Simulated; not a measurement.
TiO₂:
Space group Pbca (No. 61); a = 5.170 Å, b = 9.259 Å, c = 5.504 Å, α = 90.00°, β = 90.00°, γ = 90.00°

```
atom  site  symmetry       x       y       z
----  ----  --------  ------  ------  ------
Ti      8c         1  0.1377  0.3710  0.4083
O       8c         1  0.3169  0.4898  0.1483
O       8c         1  0.4640  0.2702  0.3917
```

Relaxed at zero pressure with PBE in a plane-wave PAW code.

Problem. The volume is lowered by 3 % and shape and atoms relax at that volume. What pressure results, and how do the axes share the change?

Solution. 6.3 GPa; a -1.0 %, b -0.9 %, c -1.1 %; the energy rises by 6 meV/atom.

Problem. The gap sampled on the k-mesh is 2.40 eV before. And after?

Solution. 2.37 eV.

Problem. Give the new structure.

Solution. 
Space group Pbca (No. 61); a = 5.117 Å, b = 9.171 Å, c = 5.445 Å, α = 90.00°, β = 90.00°, γ = 90.00°

| atom | site | symmetry | x | y | z |
|---|---|---|---|---|---|
| Ti | 8c | 1 | 0.1386 | 0.3710 | 0.4055 |
| O | 8c | 1 | 0.3145 | 0.4905 | 0.1494 |
| O | 8c | 1 | 0.4640 | 0.2693 | 0.3896 |

The phase is kept; no other phase was compared at this pressure.

Symmetry was held in the PBE relaxation. No spin polarisation was allowed.

Potentials: the later of the program's two PAW sets.
